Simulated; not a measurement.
The relaxed structure here is a generated cell of Al: the first start was made by placing the elements on the sites of a structure type, and the end was not matched to a known phase here, so it may be hypothetical. Known forms of Al include space group No. 225.

One stationary structure of Al. Method: PBEsol (plane waves to 420 eV, PAW, scalar-relativistic).

```cif
data_Al4
_chemical_formula_sum 'Al4'
_space_group_name_H-M_alt 'P 1'
_space_group_IT_number 1
_cell_length_a 4.49459
_cell_length_b 4.49459
_cell_length_c 5.13561
_cell_angle_alpha 90.000
_cell_angle_beta 90.000
_cell_angle_gamma 120.000
loop_
_space_group_symop_operation_xyz
  'x, y, z'
loop_
_atom_site_label
_atom_site_type_symbol
_atom_site_fract_x
_atom_site_fract_y
_atom_site_fract_z
_atom_site_occupancy
Al1 Al 0.00000 0.00000 0.75000 1
Al2 Al 0.00000 0.00000 0.25000 1
Al3 Al 0.33333 0.66667 0.75000 1
Al4 Al 0.66667 0.33333 0.25000 1
```

Problem. Determine the symmetry and give the standard cell with its independent sites.

Solution. Space group P6₃/mmc (No. 194); a = 4.495 Å, b = 4.495 Å, c = 5.136 Å, α = 90.00°, β = 90.00°, γ = 120.00°

| atom | site | symmetry | x | y | z |
|---|---|---|---|---|---|
| Al | 2b | -6m2 | 0.0000 | 0.0000 | 0.2500 |
| Al | 2d | -6m2 | 0.6667 | 0.3333 | 0.2500 |

Problem. Give the shortest distances between elements (the closest pairs, up to four, under 3.6 Å).

Solution. Al–Al 2.57 Å.

```yaml
volume_per_atom: 22.46 Å³
band_gap: zero (metallic)
Density of states at the Fermi level: about 0.43 states/eV/atom (0.05 eV Fermi–Dirac broadening, 12×12×9 k-mesh)
```

No spin polarisation in the result.

The run could not lose the symmetry of its start, so the end can be a saddle point.

All atoms sit on sites fixed by symmetry, so only the cell could relax.
